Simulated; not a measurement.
The relaxed structure here is a generated cell of TaN: the first start was made by a random draw of sites in a space group, and the end was not matched to a known phase here, so it may be hypothetical. Known forms of TaN include space group No. 225.

A relaxed structure of TaN. Space group P4₂/mmc (No. 131). These are PBE (plane waves to 420 eV, PAW, scalar-relativistic) values and carry that method's errors.

```xyz
4
Lattice="3.0494 0.0000 0.0000 0.0000 3.0494 0.0000 0.0000 0.0000 5.7178" Properties=species:S:1:pos:R:3 pbc="T T T"
N      0.0000     1.5247     2.8589
N      1.5247     0.0000     0.0000
Ta     0.0000     0.0000     4.2883
Ta     0.0000     0.0000     1.4294
```

```json
{
  "volume_per_atom": "13.29 Å³",
  "band_gap": "zero (metallic)",
  "Density of states at the Fermi level": "about 0.48 states/eV/atom (0.05 eV Fermi–Dirac broadening, 15×15×8 k-mesh)",
  "shortest_distances": "N–Ta 2.09 Å; Ta–Ta 2.86 Å; N–N 3.05 Å",
  "k-mesh": "15×15×8"
}
```

Band energies at high-symmetry points (eV from the Fermi level; labels of this space group; no spin-orbit coupling), from −5 eV up to 1.7 eV:

```tsv
point	energies
Γ	-3.88 -2.86 -2.52 -2.52 0.17
X	-3.31 -2.25 1.12
M	-4.10 -4.08 -2.60 -1.18 -1.18
Z	-3.30 -3.30 -2.59 -2.59 1.07 1.07
R	-3.25 -1.84 0.65 1.37 1.53
A	-0.56 -0.56 0.67 0.67
```

No spin polarisation in the result.

The run could not lose the symmetry of its start; a randomly shaken copy of 8 atoms returns to this structure.
